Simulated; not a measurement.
An input:

Input:
```yaml
crystal:
  lattice:
    - [3.4484852484, 0.0, 0.0]
    - [0.0, 3.4484852484, 0.0]
    - [0.0, 0.0, 3.4484852484]
  atoms:
    - { symbol: Ca, position: [0.0, 0.0, 0.0] }
kpoints:
  mp_grid: { grid: [12, 12, 12] }
  band_path:
    path:
      - [[0.0, 0.0, 0.0], [0.0, 0.5, 0.0], [0.5, 0.5, 0.0], [0.0, 0.0, 0.0], [0.5, 0.5, 0.5], [0.0, 0.5, 0.0]]  # Γ-X-M-Γ-R-X
      - [[0.5, 0.5, 0.5], [0.5, 0.5, 0.0]]  # R-M
    npoints: 18
basis: { xc_grid: 2 }
hamiltonian:
  xc: pbesol
  pseudopotentials: { paw: { folder: ./paw }, kind: paw }
scf:
  n_extra_bands: 8
  convergence: { dr2_threshold: 0.0000000001 }
  occupations: { method: gaussian, width: 0.1 }
checkpoint: { write: metal.run }
output:
  forces: true
  stress: true
  eigenvalues: true
  cutoff_correction: 700 eV
  dos:
    e_range: [-15.0, 12.0]
    de: 0.05
    nscf_kmesh: { grid: [18, 18, 18] }
    projected: { site_lists: { cell: [Ca] } }
```

**Question.** How many symmetry operations and irreducible k-points will the run report?

**Answer.** 48 operations, 84 of 1728 k-points.

**Question.** With a cutoff of 420 eV, how many plane waves at Γ?

**Answer.** 799.

It took about 14 core-seconds (a rough figure) on shared server cores.

Space group Pm-3m (simple cubic). This is a known high-pressure phase of the composition, computed here at zero pressure and temperature. The cell was relaxed with PBEsol under the symmetry of its start. At this level the phase is mechanically unstable.

Potentials: the earlier of the program's two PAW sets. The files were generated under PBE; for other functionals the program regenerates the frozen cores, and for LDA and PBEsol the local potential too.

The program is a plane-wave DFT code.
